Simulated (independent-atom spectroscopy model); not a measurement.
## KGdPdO₃: electron backscattering and penetration

Material: KGdPdO₃, density 6.455 g/cm³ (from a cell in the Crystallography Open Database). Monte Carlo simulation with 6000 electron tracks, free-atom Dirac elastic cross sections and the Joy-Luo stopping power; no straggling, secondaries or channelling.

Beam tilt 70° from the normal.

```
beam (keV)  backscatter coefficient  mean exit energy / beam energy  depth holding 99 % of tracks (nm)  median deposition depth (nm)  radius holding 90 % of exits (nm)
         3                     0.58                            0.77                                 65                            13                                 41
        15                     0.61                            0.83                                800                           200                                450
        20                     0.63                            0.83                               1200                           310                                740
```

Run: 0.73 s of CPU time on 1 thread of Intel(R) Xeon(R) Processor @ 2.60GHz (shared host), peak memory 0.87 GiB.
